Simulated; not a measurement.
Mg2TeS in space group R3m (No. 160; Mg on 3a, Mg on 3a, Te on 3a, S on 3a) at seven volumes, the unnamed program at the PBEsol level (PAW), shape and atoms relaxed at each. One row is withheld.

```json
[
 {"V (Å³/atom)": "25.066", "P (GPa)": "4.98", "gap on the k-mesh (eV)": "1.51"},
 {"V (Å³/atom)": "25.892", "P (GPa)": "?", "gap on the k-mesh (eV)": "?"},
 {"V (Å³/atom)": "26.719", "P (GPa)": "1.42", "gap on the k-mesh (eV)": "1.44"},
 {"V (Å³/atom)": "27.545", "P (GPa)": "0.00", "gap on the k-mesh (eV)": "1.40"},
 {"V (Å³/atom)": "28.371", "P (GPa)": "-1.22", "gap on the k-mesh (eV)": "1.35"},
 {"V (Å³/atom)": "29.198", "P (GPa)": "-2.26", "gap on the k-mesh (eV)": "1.31"},
 {"V (Å³/atom)": "30.024", "P (GPa)": "-3.17", "gap on the k-mesh (eV)": "1.27"}
]
```

Fit the shown pressures and predict the withheld one.

P = (3/2)B₀(x^(7/2) − x^(5/2))[1 + (3/4)(B′ − 4)(x − 1)] with x = (V₀/V)^(2/3). Least squares on the six rows gives V₀ = 27.546 Å³/atom, B₀ = 43.7 GPa, B′ = 4.00. At V = 25.892, x = 1.0421 and P = 3.06 GPa. The run itself gave 3.06 GPa.

Do the same for the gap.

A parabola in y = ln(V/V₀) gives E_g = 1.40 + (-1.4)y + (-2)y² eV; at y = -0.0619 that is 1.48 eV. The run gave 1.48 eV.

The first step of the workflow began from a Materials Project structure, measured or hypothetical; the Crystallography Open Database copy checked does not list it. Whether it is the stable phase at ambient conditions was not checked. Symmetry was held in the PBEsol relaxation; its stability against distortions is not shown here. Spin–orbit coupling is left out wherever it is not named.

Potentials: the later of the program's two PAW sets.
